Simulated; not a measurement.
**rocksalt-structured PaH**

Computed with an electronic-structure code (plane waves, PAW, 420 eV cutoff): PBE, scalar-relativistic, collinear spin, 12×12×12 k-mesh, Gaussian smearing of 0.05 eV; PAW files: the program's generated set soft_2.

```xyz
2
Lattice="0.0000 2.4565 2.4565 2.4565 0.0000 2.4565 2.4565 2.4565 0.0000" Properties=species:S:1:pos:R:3 pbc="T T T"
Pa    2.4565    2.4565    2.4565
H     0.0000    0.0000    0.0000
```

This is a trial structure made by placing the elements on a prototype's sites, so it needn't be the stable form.

Magnetic state: non-magnetic, site spin moments none.

Problem. Which orbitals carry the states at the Fermi level, and how many states are there?

Solution. Within 0.1 eV of it: Pa 5f 70 %, Pa 6d 27 % (shares among the projected shells). The Fermi level sits on a steep edge: the density of states is 1.5, 3.6 and 5.6 states/eV per cell at −0.1, 0 and +0.1 eV.

Density of states (tetrahedra, averaged over 0.4 eV; states/eV per cell of 2 atoms; energy in eV from the Fermi level):

| E (eV) | DOS |
| --- | --- |
| -5.65 | 1.0 |
| -5.25 | 0.8 |
| -4.85 | 0.3 |
| -4.45 | 0.1 |
| -4.05 | 0.0 |
| -3.65 | 0.0 |
| -3.25 | 0.2 |
| -2.85 | 0.5 |
| -2.45 | 0.9 |
| -2.05 | 1.7 |
| -1.65 | 1.3 |
| -1.25 | 1.1 |
| -0.85 | 1.4 |
| -0.45 | 1.8 |
| -0.05 | 3.1 |
| 0.35 | 10.6 |
| 0.75 | 5.0 |
| 1.15 | 5.3 |
| 1.55 | 8.1 |
| 1.95 | 2.6 |
| 2.35 | 1.6 |
| 2.75 | 1.2 |
| 3.15 | 1.0 |
| 3.55 | 1.1 |
| 3.95 | 1.0 |
| 4.35 | 0.8 |
| 4.75 | 0.7 |
| 5.15 | 0.7 |

Scalar-relativistic only: spin–orbit splittings of the heavy atoms' levels are missing.

Time and hardware: a run of the calculation behind this (2 atoms in its input, 2 SCF iterations) took 10 s on 2 threads of Arm Neoverse V2. Launch command: `dft run input.yaml --threads 2 --pin off --max-ram 3072MiB --backend cpu --events-out ev --progress --plain --runs-dir out`. The host was shared, so the time is rough. The program was a development build.
